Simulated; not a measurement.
Given:

NiS:
```cif
data_Ni2S2
_chemical_formula_sum 'Ni2 S2'
_space_group_name_H-M_alt 'P 1'
_space_group_IT_number 1
_cell_length_a 3.46641
_cell_length_b 3.46641
_cell_length_c 5.39547
_cell_angle_alpha 90.000
_cell_angle_beta 90.000
_cell_angle_gamma 120.000
loop_
_space_group_symop_operation_xyz
  'x, y, z'
loop_
_atom_site_label
_atom_site_type_symbol
_atom_site_fract_x
_atom_site_fract_y
_atom_site_fract_z
_atom_site_occupancy
Ni1 Ni 0.00000 0.00000 0.00000 1
Ni2 Ni 0.00000 0.00000 0.50000 1
S1 S 0.33333 0.66667 0.25000 1
S2 S 0.66667 0.33333 0.75000 1
```
The run is spin-polarised.

This is the r²SCAN-relaxed structure.

### Question
All from r²SCAN in a plane-wave PAW code, unless another level is named. Give the magnetic order.

### Answer
antiferromagnetic.

### Question
What about the Bader charges?

### Answer
Ni +0.81, S -0.81 e.

Space group P6_3/mmc (NiAs type). The workflow started from an entry of the Crystallography Open Database (COD, 300 K), which files this formula under 3 space groups. Its standing as an ambient phase is unchecked. Symmetry was held in the r²SCAN relaxation, as lowered by the spin order; its stability against distortions is not shown here. The final state is antiferromagnetic, chosen from 5 collinear starts compared at one fixed geometry, slightly smaller than the relaxed one (ties went to the first, and starts can fall back to one state), not a proven ground state. Other orbital occupations within this spin state were not tried. No Hubbard U is applied.

Potentials: the later of the program's two PAW sets.
